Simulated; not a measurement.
CeO₂ (fluorite, Fm-3m) at seven volumes, plane-wave PAW PBE, scaled uniformly. One row is withheld.

```tsv
V (Å³/atom)	P (GPa)
12.373	?
12.781	12.34
13.189	5.66
13.597	-0.01
14.005	-4.82
14.413	-8.90
14.821	-12.36
```

Task: Fit the shown pressures and predict the withheld one.

Result: P = (3/2)B₀(x^(7/2) − x^(5/2))[1 + (3/4)(B′ − 4)(x − 1)] with x = (V₀/V)^(2/3). Least squares on the six rows gives V₀ = 13.596 Å³/atom, B₀ = 174 GPa, B′ = 4.48. At V = 12.373, x = 1.0649 and P = 20.27 GPa. The run itself gave 20.20 GPa.

The PBE relaxation kept the symmetry of its start. No spin polarisation was allowed. The 4f shell is in the valence. No Hubbard U is applied. Scalar-relativistic: spin–orbit coupling is off unless named, which matters more the heavier the elements.

Potentials: the later of the program's two PAW sets.
